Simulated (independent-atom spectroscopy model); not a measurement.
# X-ray fluorescence of Rb₂GaHgF₆

Material: Rb₂GaHgF₆, density 5.022 g/cm³ (from a DFT-relaxed cell). Calculated with the Sherman equation for a thick sample under monochromatic light: primary fluorescence only, ideal detector. Only a fixed set of main lines is modelled (Kα, Kβ; from Sc Lℓ, Lη, Lα, Lβ1-4,6,15, Lγ1-3; from Gd Mα and Mβ, which are rough), and Siegbahn partners within 80 eV are merged at their weighted mean. Lines under 1 keV or 0.3 % are left out.

Conditions: 8.048 keV photons, incidence 90°, take-off 30° from the surface.

| energy (keV) | assignment | relative intensity | depth (μm) |
| --- | --- | --- | --- |
| 1.098 | Ga Lα1,2 | 3.0 | 0.29 |
| 1.125 | Ga Lβ1 | 1.4 | 0.28 |
| 1.193 | Ga Lβ3,4 | 0.39 | 0.28 |
| 1.482 | Rb Lℓ | 1.4 | 0.43 |
| 1.542 | Rb Lη | 0.63 | 0.47 |
| 1.694 | Rb Lα1,2 | 46.2 | 0.58 |
| 1.752 | Rb Lβ1 | 23.8 | 0.63 |
| 1.823 | Rb Lβ3,4 | 4.3 | 0.46 |
| 2.051 | Rb Lγ2,3 | 0.53 | 0.52 |
| 2.195 | Hg Mα1,2 | 100.0 | 0.57 |
| 2.281 | Hg Mβ | 64.6 | 0.62 |

The depth is the 1/e sampling depth of each line in this geometry.

No peak is listed for F: its lines are not excited, lie outside the range or fall under the cut.
